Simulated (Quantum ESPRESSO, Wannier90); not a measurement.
# MoSe2 monolayer, plane waves to Wannier functions

```xyz
3
Lattice="3.3260 0.0000 0.0000 -1.6630 2.8804 0.0000 0.0000 0.0000 17.3061" Properties=species:S:1:pos:R:3 pbc="T T F"
Mo     0.0000     0.0000     0.0000
Se    -1.6630     0.9601    -1.6530
Se    -1.6630     0.9601     1.6530
```

Materials Project entry mp-1018807; symmetrised, unrelaxed at this level. Method: PBEsol plane waves in Quantum ESPRESSO 7.5 (PseudoDojo norm-conserving files, 69 Ry, no spin polarisation, no spin-orbit coupling), Bloch states on a 12×12×1 mesh through Γ, Wannier90 4.0.1. Density: 12×12×1 mesh, cold smearing 0.01 Ry. The layer is cut from the bulk entry, unrelaxed, and repeats every 17.3 Å along c. Spin-orbit coupling, left out, would split the p-like bands by a few tenths of an eV.

A tight-binding model is made by disentanglement and projection with no localisation steps (num_iter = 0), so the 11 orbitals stay atom-like: hydrogen-like Mo: d; Se: p, axes along x, y, z; frozen window up to 2.92 eV relative to the valence-band maximum. It follows pw.x to 0.6 meV rms for states up to 2.4 eV relative to the valence-band maximum. Matrix elements depend on this choice of orbitals and windows.

Problem. Which pairs of orbitals on different sites are coupled most strongly? Give distance, modulus and how many such pairs a cell has.

Solution. 
```
orbital      orbital  distance of the centres (Å)  modulus (eV)  pairs
---------  ---------  ---------------------------  ------------  -----
Mo dyz         Se py                         2.48          1.42      2
Se pz          Se pz                         3.50          1.14      1
Se px          Se px                         3.33          0.98      2
Mo dyz         Se pz                         2.58          0.97      2
Mo dxz         Se px                         2.49          0.94      4
Mo dxy         Se px                         2.44          0.90      2
Mo dxz         Se py                         2.50          0.84      4
Mo dyz         Se px                         2.51          0.84      4
Mo dxz         Se pz                         2.59          0.84      4
Mo dx2-y2      Se py                         2.48          0.79      4
Se py          Se py                         3.33          0.71      4
Mo dx2-y2      Se pz                         2.67          0.66      2
Mo dz2         Se py                         2.50          0.64      2
Mo dxy         Se pz                         2.63          0.57      4
Mo dxy         Se px                         2.54          0.56      4
Mo dz2         Se pz                         2.60          0.55      6
Mo dz2         Se px                         2.50          0.55      4
Se px          Se py                         3.31          0.53      4
Mo dxz         Se px                         2.53          0.52      2
Mo dx2-y2  Mo dx2-y2                         3.33          0.50      1
Mo dx2-y2     Mo dxy                         3.16          0.49      2
Mo dyz         Se pz                         2.61          0.48      4
Mo dx2-y2      Se py                         2.57          0.45      2
Se px          Se py                         3.34          0.40      4
Se py          Se py                         3.22          0.38      1
Se px          Se px                         3.22          0.38      1
Mo dx2-y2     Mo dz2                         3.33          0.35      2
Mo dxy        Mo dz2                         3.24          0.33      2
Mo dx2-y2      Se pz                         2.56          0.33      4
Mo dz2         Se py                         2.51          0.32      4
```
